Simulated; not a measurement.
### Question
Each is relaxed and computed with DFT-r²SCAN with PAW potentials. Which is the only metal?
(A) Si3Ge, P-4m2 (Si on 2g, Si on 1a, Ge on 1c)
(B) SiGe, R-3m (Si on 6c, Ge on 6c)
(C) GePd2, P-62m (Ge on 2c, Ge on 1b, Pd on 3g, Pd on 3f)
(D) PdS2, Pbca (Pd on 4a, S on 8c)

### Answer
C, GePd2, P-62m (Ge on 2c, Ge on 1b, Pd on 3g, Pd on 3f). GePd2: metal; PdS2: gap 0.36 eV (indirect); SiGe: gap 0.65 eV (indirect); Si3Ge: gap 0.56 eV (indirect). Typed or built starts, not in the databases checked: SiGe, R-3m (Si on 6c, Ge on 6c); Si3Ge, P-4m2 (Si on 2g, Si on 1a, Ge on 1c). Standing as an ambient phase not checked: GePd2, P-62m (Ge on 2c, Ge on 1b, Pd on 3g, Pd on 3f); PdS2, Pbca (Pd on 4a, S on 8c). Weakly bound layers, chains or molecules computed without a dispersion correction, so cells and soft constants are ill determined: PdS2, Pbca (Pd on 4a, S on 8c). All cells were relaxed under the symmetry of their starts (and spin orders); stability against distortions was not tested throughout. Rows with no word on spin ran without spin polarisation. Scalar-relativistic: spin–orbit coupling is off unless named, which matters more the heavier the elements.

Potentials: the earlier of the program's two PAW sets. The files were generated under PBE; for other functionals the program regenerates the frozen cores, and for LDA and PBEsol the local potential too.
